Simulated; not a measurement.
# Relaxing NbCd₃

These are results of an electronic-structure code, DFT PBEsol, scalar-relativistic, plane waves, PAW, not measurements. Settings: 420 eV cutoff, 12×12×12 k-mesh, Gaussian smearing of 0.10 eV, no spin polarisation.

What was changed: uniaxial strain along c, with a, b and atoms relaxed: +6.0 %.

Command:

```bash
dft run input.yaml --threads 1 --pin off --max-ram 2560MiB --backend cpu --events-out ev --progress --plain --runs-dir out
```

Input:

```yaml
crystal:
  lattice:
    - [4.1678910651, 0.0, 0.0]
    - [0.0, 4.1678910651, 0.0]
    - [0.0, 0.0, 4.4852431767]
  atoms:
    - { symbol: Nb, position: [0.0, 0.0, 0.0] }
    - { symbol: Cd, position: [0.0, 0.5, 0.5] }
    - { symbol: Cd, position: [0.5, 0.0, 0.5] }
    - { symbol: Cd, position: [0.5, 0.5, 0.0] }
basis:
  ecutwfc: 420
kpoints:
  mp_grid: { grid: [12, 12, 12] }
hamiltonian:
  xc: pbesol
scf:
  occupations: { method: gaussian, width: 0.1 }
output:
  forces: true
  stress: true
  eigenvalues: true
  write_density: true
  write_potential: true
  elf: true
  volumetric_format: npy
relax:
  adjacent_minimum: "off"
  f_tol: 0.008
  max_steps: 40
  cell: { stress_tol: 0.015, fix: [c, angles] }
```

F is the free energy. Steps run on the plane waves of an earlier cell, but the last one, and at times one on the way, on a freshly chosen basis, so a repeated geometry can differ a little in energy. The held parts of the cell keep their stress, so P needn't end at zero.

Steps:

| step | F − F(1) (eV) | largest force component (eV/Å) | V (Å³/atom) | P (GPa) |
| --- | --- | --- | --- | --- |
| 1 | 0.0000 | 0.000 | 19.479 | -2.63 |
| 2 | 0.0000 | 0.000 | 19.286 | -1.60 |
| 3 | -0.0007 | 0.000 | 19.390 | -2.16 |
| 4 | -0.0006 | 0.000 | 19.390 | -2.16 |

Relaxed structure:

```xyz
4
Lattice="4.1584 0.0000 0.0000 0.0000 4.1584 0.0000 0.0000 0.0000 4.4852" Properties=species:S:1:pos:R:3 pbc="T T T"
Nb    0.0000    0.0000    0.0000
Cd    0.0000    2.0792    2.2426
Cd    2.0792    0.0000    2.2426
Cd    2.0792    2.0792    0.0000
```

The structure is tetragonal, space group P4/mmm (No. 123). Conventional cell: a = 4.158 Å, b = 4.158 Å, c = 4.485 Å, α = 90.00°, β = 90.00°, γ = 90.00°. Around Nb (site symmetry 4/mmm) lie 12 Cd at 2.94 to 3.06 Å. Cd (site symmetry mmm) has 8 Cd at 2.94 to 3.06 Å and 4 Nb at 3.06 Å as nearest neighbours. Cd (site symmetry 4/mmm) is surrounded by 4 Nb at 2.94 Å and 8 Cd at 3.06 Å.

The run converged. The run took 2 min on 1 thread of Intel(R) Xeon(R) Platinum 8259CL CPU @ 2.50GHz (Skylake/Cascade Lake) (shared host), peak memory 0.77 GiB.